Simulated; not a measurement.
Li₅CuP₂O₈: Field gradients at the nuclei

The cell is a Materials Project structure (computed, not necessarily an observed phase), atoms as given.

```
Li Cu P O
1.0
     5.35645    0.00000    0.00000
     0.00000    6.20242    0.00000
    -0.02991    0.00000    9.95532
Li Cu P O
10 2 4 16
Cartesian
  4.5035 0.0025 7.4210
  4.5185 6.1999 2.4434
  3.5741 4.6630 9.9086
  1.7468 4.6339 2.4360
  1.7219 4.6373 7.4227
  0.8012 3.0963 9.9160
  0.8162 3.1061 4.9383
  1.7318 1.5686 7.4136
  1.7368 1.5651 2.4450
  3.5890 1.5395 4.9309
  3.5484 4.7022 4.9625
  3.5334 1.5002 9.9402
  0.9086 6.1758 9.9469
  0.9236 0.0266 4.9692
  4.4304 3.0931 2.4852
  4.4155 3.1093 7.4629
  0.9443 0.0001 6.5256
  4.8125 0.0938 4.4414
  0.9592 6.2023 1.5480
  4.7975 6.1086 9.4191
  1.5750 4.9173 4.4108
  1.6772 4.9179 9.4359
  3.6853 4.3601 1.9612
  3.6553 4.4031 7.0102
  4.4245 3.1314 9.0202
  0.5294 3.1114 6.9409
  4.4395 3.0710 4.0426
  0.5443 3.0910 1.9632
  3.6704 1.8423 6.9388
  3.6703 1.7993 2.0326
  1.6922 1.2846 4.4583
  1.5601 1.2851 9.3885
```

Atom numbers follow the list; atoms alike are taken as one site, whose name carries the number of the first.

All values are calculated (DFT, r2SCAN, plane waves and PAW, scalar-relativistic, 500 eV cutoff, Γ-centred 4×4×3 k-points, Fermi–Dirac smearing 0.02 eV), not measured.

C_Q = eQV_zz/h, which is 24.18 MHz for Q = 1 b and V_zz = 10²¹ V/m²; η = (V_xx − V_yy)/V_zz. Directions are in the Cartesian axes of the cell vectors above, for the atom listed; none is given where the gradient is under 0.02 or η is above 0.95.

| site | first atom | first shell | V_zz (10²¹ V/m²) | η | direction of V_zz (x, y, z) |
| --- | --- | --- | --- | --- | --- |
| Li1 | 1 | 4 O at 2.01–2.08 Å; also 1 O at 3.00 Å | 0.092 | 0.71 | 0.91 0.02 0.41 |
| Li3 | 3 | 4 O at 1.96–2.03 Å; also 1 O at 2.91 Å | -0.081 | 0.11 | 0.96 0.03 -0.28 |
| Li4 | 4 | 4 O at 1.97–2.01 Å; also 1 O at 2.97 Å | -0.053 | 0.44 | 0.98 -0.06 0.21 |
| Li5 | 5 | 4 O at 1.96–2.03 Å; also 1 O at 3.03 Å | -0.070 | 0.45 | 0.90 0.05 0.44 |
| Li6 | 6 | 4 O at 1.95–2.08 Å; also 2 O at 2.99–3.34 Å | 0.090 | 0.39 | 0.86 -0.04 -0.51 |
| Cu | 11 | 4 O at 2.06–2.10 Å; also 1 O at 3.02 Å | 2.11 | 0.34 | 0.03 0.99 0.13 |
| P13 | 13 | 4 O at 1.56–1.57 Å | 0.54 | 0.49 | 0.87 0.47 -0.17 |
| P15 | 15 | 4 O at 1.56–1.57 Å | 0.56 | 0.28 | 0.25 0.67 0.70 |
| O17 | 17 | 1 P at 1.56 Å, 3 Li at 1.96–2.01 Å | 9.19 | 0.10 | 0.02 -0.01 1.00 |
| O18 | 18 | 1 P at 1.56 Å, 2 Li at 1.96–2.02 Å, 1 Cu at 2.10 Å; also 1 Li at 3.00 Å | 8.97 | 0.24 | 0.95 0.06 0.29 |
| O21 | 21 | 1 P at 1.57 Å, 2 Li at 2.00–2.03 Å, 1 Cu at 2.06 Å; also 1 Li at 3.03 Å | 8.77 | 0.35 | -0.50 0.81 0.30 |
| O22 | 22 | 1 P at 1.56 Å, 3 Li at 1.97–2.08 Å; also 1 Li at 2.97 Å | 9.09 | 0.05 | -0.47 0.83 0.32 |
| O23 | 23 | 1 P at 1.56 Å, 3 Li at 2.01–2.08 Å; also 1 Cu at 3.02 Å | 9.10 | 0.04 | -0.47 0.82 -0.32 |
| O24 | 24 | 1 P at 1.57 Å, 2 Li at 1.99–2.03 Å, 1 Cu at 2.07 Å; also 1 Li at 2.91 Å | 8.86 | 0.28 | -0.47 0.81 -0.35 |
| O25 | 25 | 1 P at 1.56 Å, 2 Li at 1.95–1.96 Å, 1 Cu at 2.07 Å | 9.00 | 0.31 | -0.06 -0.06 1.00 |
| O26 | 26 | 1 P at 1.56 Å, 3 Li at 2.00–2.02 Å; also 1 Li at 2.99 Å | 9.27 | 0.09 | 0.95 -0.01 -0.31 |

At O17, O18, O21, O22, O23 and O24 and others V_zz points along its shortest bond, to P (within 7°) in each case.

At this cell the principal stresses reach 5 GPa in size with r2SCAN, which can matter for small gradients. The largest force is 0.5 eV/Å, so the atoms aren't at the calculated equilibrium and relaxing them would move these values. With these PAW files V_zz is typically within 2 to 3 % of all-electron values, but misses above 10 % occur on Li.

A run of the calculation behind this (32 atoms in its input) took 5.6 min of wall time on one thread of Arm Neoverse V1. Launch command: `dft run input.yaml --threads 1 --pin off --max-ram 2560MiB --backend cpu --events-out ev --progress --plain --runs-dir out`. The host was shared, so the time is rough. The program was a development build.
